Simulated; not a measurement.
**GdIr₃ in the AuCu3-type structure**

Computed with an electronic-structure code (plane waves, PAW, 420 eV cutoff): PBE, scalar-relativistic, collinear spin, 8×8×8 k-mesh, Gaussian smearing of 0.05 eV. The datasets are the program's generated set soft_2.

```yaml
crystal:
  lattice:
    - [4.07101, 0.00000, 0.00000]
    - [0.00000, 4.07101, 0.00000]
    - [0.00000, 0.00000, 4.07101]
  atoms:
    - { symbol: Gd, position: [0.00000, 0.00000, 0.00000] }
    - { symbol: Ir, position: [0.00000, 0.50000, 0.50000] }
    - { symbol: Ir, position: [0.50000, 0.50000, 0.00000] }
    - { symbol: Ir, position: [0.50000, 0.00000, 0.50000] }
```

This is a trial structure made by placing the elements on a prototype's sites, so it needn't be the stable form.

Magnetic state: ferromagnetic, site spin moments Gd 6.88 μB.

The run above is the reference. The same cell was run again with other input settings; several of them aren't fit for production, so the rows show the settings' effect and aren't properties of the material.

| keys changed | outcome | ΔE (meV/atom) | P (GPa) | gap on the mesh (eV) | cell moment (μB) | largest force component (eV/Å) | SCF iterations | rough core-seconds | new warnings |
| --- | --- | --- | --- | --- | --- | --- | --- | --- | --- |
| none (reference) | converged | 0.0 | 0.0 | metal | 6.86 | 0.000 | – | – | – |
| hamiltonian.dispersion: "d3bj"; scf.occupations.method: "gaussian" → "cold"; scf.occupations.width: 0.05 → 0.15 | converged | – | -6.8 | metal | 6.76 | 0.000 | 12 | 25 | – |
| basis.ecutwfc: 420 → "18.4 Ry" | converged | 1676.1 | 0.3 | metal | 6.87 | 0.000 | 11 | 11 | cutoff below recommended |
| basis.xc_grid: 4 | converged | 0.0 | 0.0 | metal | 6.86 | 0.000 | 11 | 25 | – |
| scf.mixing.algorithm: "anderson"; scf.mixing.beta: 0.2; scf.mixing.ndim: 2 | converged | 0.0 | 0.0 | metal | 6.86 | 0.000 | 37 | 40 | – |

These changes also left energy (to 0.1 meV/atom), pressure, gap, moment and forces as in the reference: scf.mixing.algorithm: "broyden"; scf.mixing.beta: 0.3 | basis.ecutrho_ratio: 4 → 12; scf.eigensolver.kind: "davidson"; basis.precision: "f64" | basis.ecutrho_ratio: 4 → 12.

ΔE is the energy with the smearing extrapolated to zero. It is left out where the change alters the Hamiltonian or the spin treatment. The varied runs start from atomic densities (corrected by the program's trained start where that serves), with the default search for lower states unless a row changes it, while the reference went on from a saved state, so a magnet may end in another state whatever the setting.

Question: What happens with these changes: scf.occupations.width: 0.05 → null; scf.occupations.method: "gaussian" → "tetrahedron"?

Answer: outcome converged, ΔE (meV/atom) -1.5, P (GPa) 0.0, gap on the mesh (eV) metal, cell moment (μB) 6.80, largest force component (eV/Å) 0.000, SCF iterations 15, rough core-seconds 26, new warnings band table not solved further; tetrahedron derivatives may miss energy slope.

The pair part of a dispersion correction pulls inward (a three-body part mostly pushes out), and in metals and ionic crystals with large ions it often overbinds.

1 further run (cut off, refused for memory, with changed atoms or starts, or in doubt) is left out.

Of the reference: Without a U the 4f levels of Gd lie too near the Fermi level, so their share of the states there, and what hangs on it, is overstated. Scalar-relativistic only: spin–orbit splittings of the heavy atoms' levels are missing. The run wasn't fully tested for a lower electronic state. Site moments are of spin, integrated over atomic spheres. The moments were started parallel, and the real magnetic order may be another.

Hardware used for the timed runs behind this: 2 threads of Arm Neoverse V1. The hosts were shared with other jobs. The program was a development build.
